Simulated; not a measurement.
NaF (rock salt, space group No. 225) at seven volumes, DFT-r²SCAN with PAW potentials, scaled uniformly. One row is withheld.

```json
[
 {"V (Å³/atom)": "11.036", "P (GPa)": "6.42", "gap on the k-mesh (eV)": "7.86"},
 {"V (Å³/atom)": "11.400", "P (GPa)": "3.90", "gap on the k-mesh (eV)": "7.65"},
 {"V (Å³/atom)": "11.764", "P (GPa)": "1.79", "gap on the k-mesh (eV)": "7.46"},
 {"V (Å³/atom)": "12.128", "P (GPa)": "0.01", "gap on the k-mesh (eV)": "7.28"},
 {"V (Å³/atom)": "12.492", "P (GPa)": "-1.50", "gap on the k-mesh (eV)": "7.11"},
 {"V (Å³/atom)": "12.856", "P (GPa)": "?", "gap on the k-mesh (eV)": "?"},
 {"V (Å³/atom)": "13.219", "P (GPa)": "-3.84", "gap on the k-mesh (eV)": "6.81"}
]
```

Task: Fit the shown pressures and predict the withheld one.

Result: Third-order Birch–Murnaghan: P = (3/2)B₀(x^(7/2) − x^(5/2))[1 + (3/4)(B′ − 4)(x − 1)] with x = (V₀/V)^(2/3). Least squares on the six rows gives V₀ = 12.129 Å³/atom, B₀ = 54.49 GPa, B′ = 4.65. At V = 12.856, x = 0.9619 and P = -2.77 GPa. The run itself gave -2.76 GPa.

Task: Do the same for the gap.

Result: A parabola in y = ln(V/V₀) gives E_g = 7.28 + (-5.8)y + (4)y² eV; at y = 0.0582 that is 6.96 eV. The run gave 6.96 eV.

Space group Fm-3m (rock salt). Symmetry was held in the r²SCAN relaxation.

Potentials: the earlier of the program's two PAW sets. The files were generated under PBE; for other functionals the program regenerates the frozen cores, and for LDA and PBEsol the local potential too.
